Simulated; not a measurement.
**What DFT gives for Sr2TeC2**

```
CELL_PARAMETERS angstrom
3.70484 6.41698 0.00000
-3.70484 6.41698 0.00000
0.00000 0.00000 5.29252
ATOMIC_POSITIONS crystal
Sr 0.33333 0.33333 0.28200
Sr 0.66667 0.66667 0.71800
Te 0.00000 0.00000 0.00000
C 0.00000 0.00000 0.38400
C 0.00000 0.00000 0.61600
```

Level: r2SCAN, no spin polarisation; 500 eV; 5×5×7 Γ-centred mesh; fermi-dirac occupations (width 0.1 eV); the program, fixed geometry.

(1) What does the stress say?

(2) What is the formation energy?

(3) Where is the largest force?

(4) Is there a gap?

Origin: a known structure type with other elements, at an estimated volume, so it need not be a known compound. Caveats: many states at the Fermi level without spin polarisation, so a magnetic state may lie lower.

Results:

(1) The pressure is 0.7 GPa (compression positive), so with the atoms held at these fractions the cell would first expand; the forces are large, so a full relaxation may end otherwise. The principal stresses -3.9, -3.9, 10.0 GPa differ, so its shape would change too.

(2) 1.18 eV an atom against the elements' usual phases (free molecules for gases, crystals otherwise, with no correction for O₂ or N₂), so at this geometry it isn't bound against them. Relaxing would lower it.

(3) The largest is on C4 (and as large on other atoms): 0.90 eV/Å, components (0.00, 0.00, 0.90). It makes 0° with the line to a nearest neighbour, C5 at 1.23 Å, pointing towards it.

(4) It is a metal, with about 5 states/eV a cell as the mean within 0.25 eV of the Fermi level, mostly Sr s (36 %), Te p (16 %) and C p (15 %).

The run behind this (5 atoms in its input) needed 82 s on one thread (processor not recorded). The program was a development build.
